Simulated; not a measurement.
**Which functional gives which lattice for Zr2Sb?**

Starting cell:

```cif
data_structure
_symmetry_space_group_name_H-M 'I4/mmm'
_symmetry_Int_Tables_number 139
_cell_length_a 4.1335
_cell_length_b 4.1335
_cell_length_c 15.9647
_cell_angle_alpha 90.000
_cell_angle_beta 90.000
_cell_angle_gamma 90.000
_cell_volume 272.77
loop_
_atom_site_label
_atom_site_type_symbol
_atom_site_symmetry_multiplicity
_atom_site_Wyckoff_symbol
_atom_site_fract_x
_atom_site_fract_y
_atom_site_fract_z
_atom_site_occupancy
Sb1 Sb 4 e 0.00000 0.00000 0.13843 1
Zr1 Zr 4 c 0.50000 0.00000 0.00000 1
Zr2 Zr 4 e 0.00000 0.00000 0.32276 1
```

Plane waves and PAW, scalar-relativistic (no spin–orbit coupling), 8×8×8 k-mesh. No spin polarisation. In the setting of the table the starting cell (space group I4/mmm) has 8.501 × 8.501 × 8.501 Å, angles 151.9 / 151.9 / 40.2°. Each functional was followed to zero pressure with shape and atoms relaxed, then fitted over four more volumes within ±4 % of it.

(1) Order the functionals by equilibrium volume, smallest first.
A. r2SCAN
B. r2SCAN + rVV10
C. LDA

(2) What are the cells and stiffnesses?

Results:

(1) C (21.40 Å³/atom), B (22.48 Å³/atom), A (22.70 Å³/atom).

(2) 
| functional | V0 (Å³/atom) | cell | B0 (GPa) | B′ from the pressures | gap on the mesh | cutoff (eV) |
| --- | --- | --- | --- | --- | --- | --- |
| r2SCAN | 22.70 | 8.500 × 8.500 × 8.500 Å, angles 151.9 / 151.9 / 40.2° | 113 | 3.7 | zero (metallic on this mesh) | 500 |
| LDA | 21.40 | 8.350 × 8.350 × 8.350 Å, angles 152.0 / 152.0 / 40.1° | 124 | 4.4 | zero (metallic on this mesh) | 420 |
| r2SCAN + rVV10 | 22.48 | 8.478 × 8.478 × 8.478 Å, angles 151.9 / 151.9 / 40.1° | 116 | 3.7 | zero (metallic on this mesh) | 500 |

The volumes span 6.1 %, from LDA to r2SCAN, and the stiffness falls as the cell grows. Adding rVV10 to r2SCAN pulls the cell in by 1.0 %.

Caveats: the structure was taken from the Materials Project database, whose cells are computed, and wasn't matched to a measured crystal.

Points behind the fit for r2SCAN + rVV10:

```
V (Å³/atom)  E − Emin (meV/atom)  P (GPa)
     21.577                13.79     5.06
     22.027                 3.35     2.40
     22.476                 0.00    -0.01
     22.926                 3.14    -2.22
     23.376                12.22    -4.22
```

Timing: 18 of the runs behind this (inputs of 6 atoms) needed 20 to 50 s of wall time each (median 40 s), on 4 threads of Arm Neoverse V2. For example: LDA fixed-volume relaxation (6 runs), 20 to 21 s each; r2SCAN fixed-volume relaxation (6 runs), 21 to 42 s each. Launch command: `dft run input.yaml --threads 4 --pin off --max-ram 8192MiB --backend cpu --events-out ev --progress --plain --runs-dir out`. This isn't a like-for-like benchmark. The hosts were shared, so the times are rough. The program was a development build.
